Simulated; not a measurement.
The cell below belongs to a search over invented structures; it isn't taken from experiment.

Input and command of a plane-wave DFT calculation:

```yaml
crystal:
  lattice:
    - [4.01546849, 0.0, 0.0]
    - [0.0, 7.35166618, 0.0]
    - [0.0, 0.0, 3.6897657]
  atoms:
    - { symbol: Tb, position: [0.0, 0.0, 0.80487424] }
    - { symbol: Tb, position: [0.5, 0.5, 0.19512576] }
    - { symbol: C, position: [0.55757203, 0.90291688, 0.4717587] }
    - { symbol: C, position: [0.44242797, 0.09708312, 0.4717587] }
    - { symbol: C, position: [0.05757203, 0.59708312, 0.5282413] }
    - { symbol: C, position: [0.94242797, 0.40291688, 0.5282413] }
basis:
  ecutwfc: 690
kpoints:
  mp_grid: { grid: [4, 2, 4] }
hamiltonian:
  xc: pbe
  pseudopotentials:
    kind: paw
    paw: { Tb: "pseudopotentials/pbe/nc/lanthanide_3plus/Tb.nc.paw" }
scf:
  occupations: { method: gaussian, width: 0.2 }
  lower_state_search: "off"
output:
  forces: true
  stress: true
  eigenvalues: true
relax:
  adjacent_minimum: "off"
  f_tol: 0.08
  max_steps: 16
  cell: { stress_tol: 0.8 }
```

```bash
dft run input.yaml --threads 1 --pin off --max-ram 2816MiB --backend cpu --events-out ev --progress --plain --runs-dir out
```

Processor: Arm Neoverse V2, 1 thread, on a host shared with other jobs.

How long does it run, and how much memory does it take?

About 71 s, peak memory 0.38 GiB. It solves 25 bands at 18 k points (after reduction by symmetry) with about 3523 plane waves (on the last cell), in 62 SCF iterations over 9 ionic steps.

With its 4f electrons in the core of a norm-conserving potential, the lanthanide is trivalent by construction, without f bands, f moments or other valences.
